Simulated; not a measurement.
# From formation energies to a reaction energy: Be2TeI

Level of theory: DFT PBE, scalar-relativistic, plane waves, PAW. All cells share a 420 eV cutoff and Γ-centred k meshes spaced at most about 0.3 Å⁻¹ (about 0.25 or finer for metals, 2π included). No spin polarisation.

Formation energies are uncorrected and refer to the elements' standard structures at the same level.

All energies are static (0 K, no zero-point motion). Weakly bound directions are ill-defined at this level, which has no dispersion term (Be2TeI P3m1, BeI2 Ibam). These runs have no spin–orbit coupling, which can matter for I and Te. In Be2TeI P3m1 an odd number of electrons in the primitive cell allows no gap without spin; a larger cell or a magnetic state could open one. The reference forms of I and Te are held partly by dispersion forces, which this level lacks.

A trial structure of Be2TeI (reached from: a relaxed cell, shaken at random and relaxed again; relaxed: space group P3m1 (No. 156), a = 3.975 Å, c = 7.623 Å) has a formation energy of 0.030 eV/atom. At its composition the lowest mixture among the elements and 6 reference phases computed alike (others may be missing) consists of these:

```tsv
phase	source	ΔE_f (eV/atom)
Be (solid)	element	0.000
BeI2 (Ibam)	COD	-0.582
BeTe (F-43m)	COD	-0.361
```

**Question.** Write the balanced decomposition and find its energy per atom, per formula unit and per mole of formula units.

**Answer.** Balancing Be, Te and I gives 2 Be2TeI → Be + BeI2 + 2 BeTe. The left side holds 8 atoms, and the products take 1/8 (Be), 3/8 (BeI2) and 4/8 (BeTe) of them. The mixture therefore lies at 1/8 × (0.000) + 3/8 × (-0.582) + 4/8 × (-0.361) = -0.399 eV/atom. The reaction energy is -0.399 − (0.030) = -0.429 eV/atom. Times 4 atoms that is -1.716 eV per Be2TeI, and times 96.485 it is -166 kJ per mole of Be2TeI. Decomposition is downhill, so the trial structure is unstable against this mixture.
